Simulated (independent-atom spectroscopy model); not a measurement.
**Rh: neutron scattering length density**

Material: Rh, density 12.41 g/cm³ (nominal value). Computed from tabulated neutron scattering lengths and cross sections; absorption goes as the wavelength, and magnetic scattering is left out. The compound holds a resonant absorber, so the scattering length and the 1/v rule are uncertain.

Wavelength 2.5 Å.

```
Scattering length density                                : 4.28 × 10⁻⁶ Å⁻²
Absorption coefficient                                   : 14.6 cm⁻¹
Incoherent coefficient                                   : 0.0218 cm⁻¹
N × coherent cross section (no crystal structure)        : 0.315 cm⁻¹
1/e length, absorption and incoherent                    : 0.683 mm
X-ray scattering length density at Cu Kα (rₑNΣf₁, Henke) : 92.3 × 10⁻⁶ Å⁻²
```
